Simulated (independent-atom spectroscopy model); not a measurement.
Calculated: specular X-ray reflectivity by Parratt recursion with Névot-Croce roughness and Henke factors; no beam divergence or background; θ is the grazing angle of incidence, not 2θ. Photon energy 8047.8 eV (λ = 1.5406 Å).

**Question.** A film of ZnO lies on MgO (density 3.58 g/cm³, roughness 0.21 nm). What thickness, density and surface roughness give this curve?

(θ (°), log₁₀ R): (0.100, -0.01), (0.150, -0.01), (0.200, -0.02), (0.250, -0.03), (0.300, -0.18), (0.350, -0.96), (0.400, -1.43), (0.450, -1.49), (0.500, -1.92), (0.550, -2.27), (0.600, -2.19), (0.650, -2.32), (0.700, -2.69), (0.750, -2.87), (0.800, -2.77), (0.850, -2.85), (0.900, -3.17), (0.950, -3.36), (1.000, -3.23), (1.050, -3.25), (1.100, -3.51), (1.150, -3.76), (1.200, -3.65), (1.250, -3.59), (1.300, -3.78), (1.350, -4.08), (1.400, -4.03), (1.450, -3.91), (1.500, -4.02), (1.550, -4.32), (1.600, -4.40), (1.650, -4.23), (1.700, -4.24), (1.750, -4.50), (1.800, -4.71), (1.850, -4.55), (1.900, -4.48), (1.950, -4.65), (2.000, -4.95), (2.050, -4.88)

**Answer.** The curve was made with thickness 20 nm, density 4.89 g/cm³ and roughness 0.29 nm. In a fit the fringe spacing fixes the thickness, the fringe contrast, and the critical angle where the film's is the higher one, the density, and the decay at high angle the roughness. Three successive clear minima on this grid, from 1.6° to 2°, give λ/(2Δsin θ) ≈ 22 nm without a refraction correction.
